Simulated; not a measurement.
A: hypothetical BN (space group P6/mmm), a = 4.538 Å, b = 4.538 Å, c = 2.622 Å, α = 90.00°, β = 90.00°, γ = 120.00°
B: hypothetical SnSe2 (rutile), a = b = 6.564 Å, c = 4.025 Å, α = β = γ = 90.00°
C: Mg$_{3}$Sb$_{2}$ (A-La2O3 type, space group P-3m1), a = b = 4.596 Å, c = 7.272 Å, α = β = 90.00°, γ = 120.00°

Scan: energy over volume and axial ratio (atoms clamped). One method and one kind of scan serve all of them; meshes and ranges differ. All were relaxed with their symmetry unable to fall. At this level the bands of SnSe2 touch or barely overlap. BN relaxed into straight B–N chains along c, 4.5 Å apart, so its modulus mostly reflects the stiff bonds within the chains; in this space group it isn't among the measured cells at hand, so it is a hypothetical phase, unless it forms under other conditions; the measured ambient cells at hand have space group No. 186 or 194 or 216. SnSe2 was placed on the rutile prototype; in this space group it isn't among the measured cells at hand, so it is a hypothetical phase, unless it forms under other conditions; the measured ambient cells at hand have space group No. 164. Spin-orbit coupling is left out. The relaxation of BN began in P3_121 and ended in this group.

Task: Put the candidates in order of modulus against c/a change at fixed volume, (3/4V)·∂²E/∂(ln c/a)² (fitted), highest first, for PBE (plane waves to 420 eV, PAW, scalar-relativistic).

Result: A (254 GPa), C (33 GPa), B (17 GPa)

(Under strain, the slope of the energy per volume gives the stress and its curvature an elastic modulus.)
